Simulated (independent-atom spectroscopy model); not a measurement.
**X-ray reflectivity of LiNbO₃ / Sn / CuO / GaAs**

Simulated: specular X-ray reflectivity by Parratt recursion with Névot-Croce roughness and Henke factors; no beam divergence or background; θ is the grazing angle of incidence, not 2θ. Photon energy 6930.3 eV; layers from the top.

| layer | density (g/cm³) | thickness (nm) | roughness of its top (nm) |
| --- | --- | --- | --- |
| LiNbO₃ | 4.24 | 13.6 | 0.21 |
| Sn | 6.81 | 21.6 | 0.91 |
| CuO | 5.4 | 6 | 0.49 |
| GaAs | 5.32 | substrate | 0.92 |

(θ (°), log₁₀ R): (0.080, -0.01), (0.110, -0.02), (0.140, -0.02), (0.170, -0.03), (0.200, -0.03), (0.230, -0.04), (0.260, -0.05), (0.290, -0.07), (0.320, -0.11), (0.350, -0.20), (0.380, -0.56), (0.410, -2.33), (0.440, -1.27), (0.470, -1.26), (0.500, -1.30), (0.530, -1.35), (0.560, -1.56), (0.590, -2.00), (0.620, -2.37), (0.650, -2.45), (0.680, -2.84), (0.710, -2.96), (0.740, -2.45), (0.770, -2.30), (0.800, -2.43), (0.830, -2.61), (0.860, -2.58), (0.890, -2.55), (0.920, -2.73), (0.950, -3.16), (0.980, -3.46), (1.010, -3.27), (1.040, -3.25), (1.070, -3.42), (1.100, -3.41), (1.130, -3.20), (1.160, -3.10), (1.190, -3.17), (1.220, -3.37), (1.250, -3.52), (1.280, -3.50), (1.310, -3.51), (1.340, -3.70), (1.370, -4.02), (1.400, -3.96), (1.430, -3.73), (1.460, -3.69), (1.490, -3.83), (1.520, -3.95), (1.550, -3.83)

The reflectivity stays below one half from 0.38° on. Away from its ends the grid shows 7 minima deeper than 0.02 in log₁₀ R, and log₁₀ R is -3.8 at 1.55°.
